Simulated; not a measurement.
V$_{3}$Si:
Space group Pm-3n (No. 223); a = b = c = 4.6489 Å, α = β = γ = 90.00°

```
atom  site  symmetry       x       y       z
----  ----  --------  ------  ------  ------
Si      2a      m-3.  0.0000  0.0000  0.0000
V       6c     -4m.2  0.0000  0.5000  0.2500
```

Relaxed with PBEsol.

Decompose the optical modes at the zone centre into irreducible representations, and say which are infrared and Raman allowed.

Point group m-3m: Γ_opt = A2g + Eg + T1g + 2T1u + T2g + 2T2u. Infrared: T1u. Raman: Eg, T2g.

Assign frequencies (DFPT, PBEsol (plane waves, PAW)).

T1g 156, T2g 178, T2u 193, A2g 213, T1u 229, Eg 245, T1u 344, T2u 356 cm⁻¹.

The PBEsol relaxation kept the symmetry of its start. The workflow began spin-polarised and lost its moments. As this level gives no gap, phonon frequencies hold no LO–TO term and depend on the k-mesh and smearing (Fermi–Dirac, 0.1 eV here).

Potentials: the later of the program's two PAW sets.
